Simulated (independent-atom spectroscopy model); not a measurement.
Simulated for a thin foil from relativistic binary-encounter-Bethe cross sections with tabulated yields, Coster-Kronig feeding and branching; no absorption or detector response. Only a fixed set of main lines is modelled (Kα, Kβ; from Sc Lℓ, Lη, Lα, Lβ1-4,6,15, Lγ1-3; from Gd Mα and Mβ, which are rough), and Siegbahn partners within 80 eV are merged at their weighted mean. Lines under 0.5 % are left out. Conditions: 80 keV beam, spectrum up to 20 keV.

Question: Every element of the compound shows at least one peak. Which elements are present, and in what ratio?

```
energy (keV)  relative intensity
       1.482                 2.3
       1.542                0.87
       1.694                57.3
       1.752                24.5
       1.823                 3.4
       2.307               100.0
       2.464                 6.2
       4.993                 1.8
       5.589                0.52
       5.633                45.6
       6.196                 3.0
       6.206                19.9
       6.317                 4.3
       6.587                 7.6
       7.183                 3.4
       7.482                 1.7
      13.375                26.3
      14.958                 4.1
```

In this model the signal per atom, relative to the largest, is 1.00 for the peak at 1.694, 0.873 for the peak at 2.307, 0.796 for the peak at 5.633.

Answer: RbSmS₂. Assignments: 1.482 Rb Lℓ, 1.542 Rb Lη, 1.694 Rb Lα1,2, 1.752 Rb Lβ1, 1.823 Rb Lβ3,4, 2.307 S Kα1,2, 2.464 S Kβ1,3, 4.993 Sm Lℓ, 5.589 Sm Lη, 5.633 Sm Lα1,2, 6.196 Sm Lβ4, 6.206 Sm Lβ1, 6.317 Sm Lβ3, 6.587 Sm Lβ2,15, 7.183 Sm Lγ1, 7.482 Sm Lγ2,3, 13.375 Rb Kα1,2, 14.958 Rb Kβ1,3. Intensity over signal per atom gives Rb 57.3/1.00 ≈ 57, S 100.0/0.873 ≈ 110, Sm 45.6/0.796 ≈ 57, in the ratio 1 : 2 : 1.
